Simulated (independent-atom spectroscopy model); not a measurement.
**X-ray reflectivity of In / VO₂ / W / LiF / SrTiO₃**

Simulated: specular X-ray reflectivity by Parratt recursion with Névot-Croce roughness and Henke factors; no beam divergence or background; θ is the grazing angle of incidence, not 2θ. Photon energy 8047.8 eV; layers from the top.

```csv
layer,density (g/cm³),thickness (nm),roughness of its top (nm)
In,6.42,3.78,0.6
VO₂,4.13,32.1,0.5
W,18.23,34.6,0.86
LiF,2.62,1.97,0.34
SrTiO₃,5.12,substrate,0.4
```

| θ (°) | log₁₀ R |
| --- | --- |
| 0.06 | -0.02 |
| 0.07 | -0.02 |
| 0.08 | -0.02 |
| 0.09 | -0.02 |
| 0.1 | -0.03 |
| 0.11 | -0.03 |
| 0.12 | -0.03 |
| 0.13 | -0.04 |
| 0.14 | -0.04 |
| 0.15 | -0.04 |
| 0.16 | -0.05 |
| 0.17 | -0.05 |
| 0.18 | -0.06 |
| 0.19 | -0.06 |
| 0.2 | -0.07 |
| 0.21 | -0.07 |
| 0.22 | -0.08 |
| 0.23 | -0.09 |
| 0.24 | -0.10 |
| 0.25 | -0.11 |
| 0.26 | -0.13 |
| 0.27 | -0.15 |
| 0.28 | -0.20 |
| 0.29 | -0.29 |
| 0.3 | -0.61 |
| 0.31 | -0.85 |
| 0.32 | -0.38 |
| 0.33 | -0.33 |
| 0.34 | -0.42 |
| 0.35 | -0.69 |
| 0.36 | -1.40 |
| 0.37 | -0.82 |
| 0.38 | -0.43 |
| 0.39 | -0.33 |
| 0.4 | -0.32 |
| 0.41 | -0.38 |
| 0.42 | -0.50 |
| 0.43 | -0.70 |
| 0.44 | -0.79 |
| 0.45 | -0.60 |

The reflectivity stays below one half from 0.3° on. Away from its ends the grid shows 3 minima deeper than 0.02 in log₁₀ R, and log₁₀ R is -0.6 at 0.45°.
